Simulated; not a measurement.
Mo2Cl2N:
```xyz
5
Lattice="2.9645 0.0000 0.0000 -1.4822 2.5673 0.0000 0.0000 0.0000 39.0000" Properties=species:S:1:pos:R:3 pbc="T T F"
Cl     0.0000     1.7115    16.3038
Mo     1.4822     0.8558    18.1141
N      0.0000     0.0000    19.5000
Mo     0.0000     1.7115    20.8859
Cl     1.4822     0.8558    22.6962
```
The layer is periodic in x and y and isolated along z.

In-plane strain on the r²SCAN+D4-relaxed layer, atoms relaxed; r²SCAN+D4 in a plane-wave PAW code. Strained cells keep their symmetry and size, so buckling under compression is not allowed; words on stability below refer to the unstrained layer.

```tsv
strain x / y (%)	ΔE (meV/atom)	tension xx (N/m)	tension yy (N/m)	thickness (Å)	work function (eV)
-4 / -4	55.1	-16.51	-16.51	6.57	4.28
-2 / -2	12.8	-7.04	-7.04	6.49	4.32
-1 / 0	1.2	-2.59	-0.69	6.42	4.33
0 / 0	0.0	0.00	0.00	6.39	4.33
1 / 0	1.1	2.27	0.66	6.37	4.33
2 / 2	10.9	5.31	5.31	6.29	4.35
4 / 4	37.0	7.42	7.42	6.15	4.31
```

Space group P-3m1 (M2XT2 MXene (fcc sites)-type). The layer was typed in or built on a layer type; whether it exists free-standing was not checked. The cell was relaxed with r²SCAN+D4 under the symmetry of its start; its stability against distortions is not shown here. The workflow began spin-polarised and lost its moments.

Potentials: the later of the program's two PAW sets.
